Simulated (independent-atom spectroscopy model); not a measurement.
Calculated for a thin film: kinematic factor at the mean atomic weight, Rutherford cross section in the laboratory frame with L'Ecuyer screening, area = atoms × cross section. Energy loss, isotope splitting and nuclear resonances are left out, resolution is ideal, and atoms about as light as the ion give no peak. Conditions: 2.3 MeV ⁴He ions, scattering angle 150°.

**Question.** Which composition gives this spectrum?

```
energy (keV)  relative intensity
        1958                40.6
        2132               100.0
```

In this model the signal per atom, relative to the largest, is 0.271 for the peak at 1958, 1.00 for the peak at 2132.

A. Nb₃Au₂
B. Nb₃Au
C. NbAu₂
D. NbAu₄

**Answer.** A. Assignments: 1958 Nb, 2132 Au. Intensity over signal per atom gives Nb 40.6/0.271 ≈ 150, Au 100.0/1.00 ≈ 100, in the ratio 3 : 2.
